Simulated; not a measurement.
A decomposition energy, worked out: Al6W

Method: DFT PBE, scalar-relativistic, plane waves, PAW. All cells share a 420 eV cutoff and Γ-centred k meshes spaced about 0.3 Å⁻¹ or finer (0.25 for metals, 2π included). No spin polarisation.

The zero of energy is the elements' standard structures at the same level; no fitted shifts are applied.

These are static total energies at zero pressure. These runs have no spin–orbit coupling, which can matter for W.

A trial structure of Al6W (reached from: random cell; relaxed: space group P4/mmm (No. 123), a = 5.622 Å, c = 3.755 Å) has a formation energy of -0.080 eV/atom. At its composition the lowest mixture among the elements and 3 reference phases computed alike (others may be missing) consists of these:

```json
{"phase": "Al (solid)", "source": "element", "ΔE_f (eV/atom)": "0.000"}
{"phase": "Al5W (P6_322)", "source": "Materials Project", "ΔE_f (eV/atom)": "-0.154"}
```

Problem. Write the balanced decomposition and find its energy per atom, per formula unit and per mole of formula units.

Solution. Balancing Al and W gives Al6W → Al + Al5W. The left side holds 7 atoms, and the products take 1/7 (Al) and 6/7 (Al5W) of them. The mixture therefore lies at 1/7 × (0.000) + 6/7 × (-0.154) = -0.132 eV/atom. The reaction energy is -0.132 − (-0.080) = -0.052 eV/atom. Times 7 atoms that is -0.364 eV per Al6W, and times 96.485 it is -35 kJ per mole of Al6W. Decomposition is downhill, so the trial structure is unstable against this mixture.
